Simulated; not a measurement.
Consider the following.

MgS (rock salt)

```
MgS
1.0
    0.00000     2.61486     2.61486
    2.61486     0.00000     2.61486
    2.61486     2.61486     0.00000
Mg S
1 1
Direct
  0.50000   0.50000   0.50000
  0.00000   0.00000   0.00000
```

The atoms are displaced by Q × the pattern below (from a DFPT mode at Γ, largest move 1; Q in Å), at fixed cell. It is one choice among 3 degenerate patterns.

| atom | x | y | z |
|---|---|---|---|
| Mg1 | 0.000 | 0.000 | 1.000 |
| S2 | 0.000 | 0.000 | -0.758 |

Level of theory: PBE (plane waves to 420 eV, PAW, scalar-relativistic). k mesh 11×11×11 (Γ-centred), Fermi-Dirac smearing 0.05 eV. E stands for the smeared free energy. MgS was relaxed with its symmetry unable to fall. The relaxation of MgS began in P3_121 and ended in this group. ΔE is measured from the undisplaced structure.

The scan covers Q from -0.280 to 0.280 Å in 13 points.

Is the energy the same for equal positive and negative displacements?

Even: the same for both signs.

Which space group does the distorted structure have?

I4mm (No. 107), lowered from Fm-3m.

What is the energy change at Q = 0.280 Å?

566 meV/cell.

What harmonic wavenumber does the curvature at Q = 0 give?

224 cm⁻¹.

(A displaced cell: forces are minus the slopes of the energy, force constants its curvatures, and phonons follow from these.)
